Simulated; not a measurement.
InAs2 and its competing phases

These are results of an electronic-structure code, DFT PBE, scalar-relativistic, plane waves, PAW, not measurements. Settings: cutoff 420 eV, Γ-centred meshes spaced at most about 0.3 Å⁻¹, and about 0.25 Å⁻¹ or finer for metals (2π included), Gaussian smearing. No spin polarisation.

Formation energies are uncorrected and refer to the elements' standard structures at the same level.

These are static total energies at zero pressure. In InAs2 P-3m1 an odd number of electrons in the primitive cell allows no gap without spin; a larger cell or a magnetic state could open one. The reference form of As is held partly by dispersion forces, which this level lacks.

The competitors are the elements and 2 reference phases of this chemical system (from databases or known types: In3As, InAs), relaxed at the same level; other known phases may be missing.

The candidate was reached from: CrTe2 type (P-3m1).

```xyz
3
Lattice="3.8649 0.0000 0.0000 -1.9325 3.3471 0.0000 0.0000 0.0000 5.4677" Properties=species:S:1:pos:R:3 pbc="T T T"
In    0.0000    0.0000    2.7339
As    0.0000    2.2314    0.7181
As    1.9325    1.1157    4.7496
```

The lowest competing mixture at this composition:

```tsv
phase	space group	source	share of atoms	ΔE_f (eV/atom)
As	-	element	0.3333	-0.0005
InAs	F-43m (No. 216)	Materials Project	0.6667	-0.244
```

The lowest database cell of As (-0.0005) lies slightly below the reference, hence the non-zero entry.

Task: What are the hull's energy here, the candidate's formation energy and its margin?

Result: The hull lies at -0.163 eV/atom, the weighted sum of the last column. The candidate has 0.059 eV/atom, which is 0.22 eV/atom above it. The candidate matches no cell in the subsets of the Crystallography Open Database and the Materials Project at hand. A phase this far over the hull is unlikely to be made.
